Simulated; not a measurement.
Rb2ScAgF6 in space group Fm-3m (No. 225; Rb on 8c, Sc on 4a, Ag on 4b, F on 24e) at seven volumes, DFT-LDA with PAW potentials, atoms relaxed in a fixed cubic cell at each. One row is withheld.

```
V (Å³/atom)  P (GPa)  gap on the k-mesh (eV)
-----------  -------  ----------------------
14.478          7.76                    2.88
14.955          4.66                    2.89
15.432             ?                       ?
15.910          0.00                    2.91
16.387         -1.73                    2.92
16.864         -3.14                    2.94
17.341         -4.27                    2.96
```

**Question.** Fit the shown pressures and predict the withheld one.

**Answer.** P = (3/2)B₀(x^(7/2) − x^(5/2))[1 + (3/4)(B′ − 4)(x − 1)] with x = (V₀/V)^(2/3). Least squares on the six rows gives V₀ = 15.909 Å³/atom, B₀ = 63.3 GPa, B′ = 5.61. At V = 15.432, x = 1.0205 and P = 2.10 GPa. The run itself gave 2.10 GPa.

**Question.** Do the same for the gap.

**Answer.** A parabola in y = ln(V/V₀) gives E_g = 2.91 + (0.4)y + (2)y² eV; at y = -0.0304 that is 2.90 eV. The run gave 2.90 eV.

The first step of the workflow began from a Materials Project structure, measured or hypothetical; the Crystallography Open Database copy checked does not list it. Whether it is the stable phase at ambient conditions was not checked. Symmetry was held in the LDA relaxation. At this level the phase is dynamically unstable (imaginary phonons). The run is not spin-polarised. Scalar-relativistic: spin–orbit coupling is off unless named, which matters more the heavier the elements.

Potentials: the later of the program's two PAW sets.
